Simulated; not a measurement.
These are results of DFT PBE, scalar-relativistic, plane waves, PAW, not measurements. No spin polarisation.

A search for Mg₅ZrN₂ relaxed 25 candidates briefly (structure types from databases with the species swapped, cells proposed by chemical analogy and random cells on Wyckoff sites, of up to 16 atoms) and refined the best few, then tested the leader with random kicks.

Energies over the elements count from the elements' standard structures at the same level (N₂ as a molecule), with no fitted energy shifts.

**Question.** What did the search find?

**Answer.** Space group P4/nmm (No. 129), tetragonal, a = 3.212 Å, c = 26.508 Å. Mg on its first site has 1 N at 2.11 Å and 12 Mg at 3.10–3.21 Å; Mg on its second site has 5 N at 2.26–2.27 Å, 8 Mg at 3.10–3.21 Å and 4 Zr at 3.11 Å; Mg on its third site has 12 Mg at 3.19–3.21 Å; Zr is surrounded by 1 N at 2.13 Å, 5 N at 2.28–2.37 Å, 4 Mg at 3.11 Å and 8 Zr at 3.21–3.38 Å; N on its first site is surrounded by 1 Mg at 2.11 Å, 1 Zr at 2.13 Å and 4 Mg at 2.27 Å; 3 more sites not described. It came from a cell proposed by chemical analogy (P4/nmm). The next of the refined candidates, in P-3m1 (No. 164), is level with it within the noise. Its energy over the elements is −0.63 eV/atom, and it has no gap on the mesh. Its phonons weren't computed. With its atoms moved at random it came back.

```cif
data_structure
_symmetry_space_group_name_H-M 'P4/nmm:1'
_symmetry_Int_Tables_number 129
_cell_length_a 3.2121
_cell_length_b 3.2121
_cell_length_c 26.5081
_cell_angle_alpha 90.000
_cell_angle_beta 90.000
_cell_angle_gamma 90.000
_cell_volume 273.49
loop_
_atom_site_label
_atom_site_type_symbol
_atom_site_symmetry_multiplicity
_atom_site_Wyckoff_symbol
_atom_site_fract_x
_atom_site_fract_y
_atom_site_fract_z
_atom_site_occupancy
Mg1 Mg 2 c 0.00000 0.50000 0.79280 1
Mg2 Mg 2 c 0.00000 0.50000 0.12742 1
Mg3 Mg 2 c 0.00000 0.50000 0.62798 1
Mg4 Mg 2 c 0.50000 0.00000 0.54248 1
Mg5 Mg 2 c 0.00000 0.50000 0.28758 1
Zr1 Zr 2 c 0.00000 0.50000 0.95266 1
N1 N 2 c 0.00000 0.50000 0.87231 1
N2 N 2 c 0.00000 0.50000 0.04222 1
```

It is the lowest that this search found, not a proven ground state; larger cells weren't tried, and a mixture of other phases may lie lower. The runs of the search kept here took about 150 CPU minutes on Arm Neoverse V2, a shared host. Some candidate types were left out of the draw beforehand, so a known form may be missing.
